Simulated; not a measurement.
In the unnamed program at the PBE level (PAW), BAsO4 in the tetragonal phase (I-4; As on 2a, B on 2c, O on 8g) relaxes to a = 4.575 Å, c = 6.865 Å. As has 4 nearest neighbours from 1.71 Å (tetrahedral); B has 4 nearest neighbours from 1.48 Å (tetrahedral). Its formation energy from the elements is -1.65 eV/atom, with no fitted shifts.

It is gapped at this level: 4.45 eV (indirect). The valence maximum lies at M and the conduction minimum at Γ. The electron mass is 0.63, 0.73, 0.73 mₑ (principal values).

An equation-of-state fit gives a bulk modulus of 51.8 GPa.

The workflow started from an entry of the Crystallography Open Database (COD), which files this formula under 2 space groups. Its standing as an ambient phase is unchecked. The cell was relaxed with PBE under the symmetry of its start; whether a distortion lowers the energy is not shown. The references are the lowest solids computed at this level, not always the standard phases (solids in place of the gases). Scalar-relativistic: spin–orbit coupling is off unless named, which matters more the heavier the elements.

Potentials: the later of the program's two PAW sets.
